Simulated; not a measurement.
Input and command of a plane-wave DFT calculation:

```yaml
crystal:
  lattice:
    - [-2.7797231704, 2.7797231704, 4.0247139194]
    - [2.7797231704, -2.7797231704, 4.0247139194]
    - [2.7797231704, 2.7797231704, -4.0247139194]
  atoms:
    - { symbol: K, position: [0.25, 0.75, 0.5] }
    - { symbol: K, position: [0.5, 0.5, 0.0] }
    - { symbol: Cr, position: [0.75, 0.25, 0.5] }
    - { symbol: Cr, position: [0.0, 0.0, 0.0] }
    - { symbol: "N", position: [0.8109316556, 0.125, 0.1859316556] }
    - { symbol: "N", position: [-0.0609316556, 0.625, 0.8140683444] }
    - { symbol: "N", position: [0.375, 0.1890683444, 0.3140683444] }
    - { symbol: "N", position: [0.875, 1.0609316556, 0.6859316556] }
basis:
  ecutwfc: 420
kpoints:
  mp_grid: { grid: [8, 8, 8] }
hamiltonian:
  xc: pbe
  dispersion: d3bj
scf:
  occupations: { method: gaussian, width: 0.1 }
output:
  forces: true
  stress: true
  eigenvalues: true
  write_density: true
  write_potential: true
  elf: true
  volumetric_format: npy
relax:
  adjacent_minimum: "off"
  f_tol: 0.025
  max_steps: 70
  cell: { stress_tol: 0.12 }
```

```bash
dft run input.yaml --threads 2 --pin off --max-ram 5120MiB --backend cpu --events-out ev --progress --plain --runs-dir out
```

Processor: Arm Neoverse V2, 2 threads, on a host shared with other jobs.

**Question.** How long does it run, and how much memory does it take?

**Answer.** About 28 s on 2 threads of Arm Neoverse V2, with other jobs on the host, peak memory 0.53 GiB. It solves 41 bands at 59 k points (the mesh reduced by the symmetry that the task leaves, which can be less than the crystal's) with about 2445 plane waves (on the last cell), in 10 SCF iterations over 2 ionic steps.
